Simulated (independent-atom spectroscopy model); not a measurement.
# X-ray reflectivity of InP / IrO₂ / HfO₂ / Si

Calculated: specular X-ray reflectivity by Parratt recursion with Névot-Croce roughness and Henke factors; no beam divergence or background; θ is the grazing angle of incidence, not 2θ. Photon energy 8047.8 eV; layers from the top.

| layer | density (g/cm³) | thickness (nm) | roughness of its top (nm) |
| --- | --- | --- | --- |
| InP | 4.14 | 9.82 | 0.33 |
| IrO₂ | 11.26 | 17 | 0.34 |
| HfO₂ | 8.55 | 1.7 | 0.57 |
| Si | 2.33 | substrate | 0.57 |

(θ (°), log₁₀ R): (0.080, -0.02), (0.110, -0.03), (0.140, -0.04), (0.170, -0.05), (0.200, -0.06), (0.230, -0.08), (0.260, -0.11), (0.290, -0.14), (0.320, -0.20), (0.350, -0.31), (0.380, -0.45), (0.410, -0.51), (0.440, -0.54), (0.470, -0.84), (0.500, -1.42), (0.530, -1.15), (0.560, -1.12), (0.590, -1.43), (0.620, -2.18), (0.650, -2.68), (0.680, -2.31), (0.710, -2.36), (0.740, -2.47), (0.770, -2.40), (0.800, -2.42), (0.830, -2.68), (0.860, -2.92), (0.890, -2.62), (0.920, -2.39), (0.950, -2.37), (0.980, -2.55), (1.010, -2.91), (1.040, -3.30), (1.070, -3.36), (1.100, -3.40), (1.130, -3.64), (1.160, -3.88), (1.190, -3.74), (1.220, -3.61), (1.250, -3.61), (1.280, -3.58), (1.310, -3.41), (1.340, -3.27), (1.370, -3.25), (1.400, -3.37), (1.430, -3.59), (1.460, -3.79), (1.490, -3.87), (1.520, -3.96), (1.550, -4.19)

The reflectivity stays below one half from 0.35° on. Away from its ends the grid shows 5 minima deeper than 0.02 in log₁₀ R, and log₁₀ R is -4.2 at 1.55°.
